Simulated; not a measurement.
Consider the following.

Mo₂N:
```
CELL_PARAMETERS angstrom
     -2.10689     2.10689     3.97561
      2.10689    -2.10689     3.97561
      2.10689     2.10689    -3.97561
ATOMIC_POSITIONS crystal
  Mo 0.98927 0.48927 0.50000
  Mo 0.23927 0.23927 0.00000
  Mo 0.76073 0.76073 0.00000
  Mo 0.51073 0.01073 0.50000
  N  0.25000 0.75000 0.50000
  N  0.50000 0.50000 0.00000
```

This is the PBEsol-relaxed structure.

Task: All from the unnamed program at the PBEsol level (PAW), unless another level is named. Estimate the electronic character.

Result: metallic (no gap).

Task: Give the density of states at the Fermi level.

Result: 0.78 states/eV per atom (mean over ±0.08 eV).

Task: Give the formation energy from the elements (no fitted shifts).

Result: -0.40 eV/atom.

Task: What about the gap with spin–orbit coupling?

Result: none (metallic).

Space group I4_1/amd (anti-anatase). The workflow started from a Materials Project entry (that database holds measured and hypothetical structures alike); the Crystallography Open Database files this formula in space group No. 141, but the cells were not matched. Its standing as an ambient phase is unchecked. The cell was relaxed with PBEsol under the symmetry of its start; of distortions, only those at the zone centre were tested, and some modes there are weakly imaginary. The run is not spin-polarised. The references are the lowest solids computed at this level, not always the standard phases (solids in place of the gases). Scalar-relativistic: spin–orbit coupling is off unless named, which matters more the heavier the elements.

Potentials: the earlier of the program's two PAW sets. The files were generated under PBE; for other functionals the program regenerates the frozen cores, and for LDA and PBEsol the local potential too.
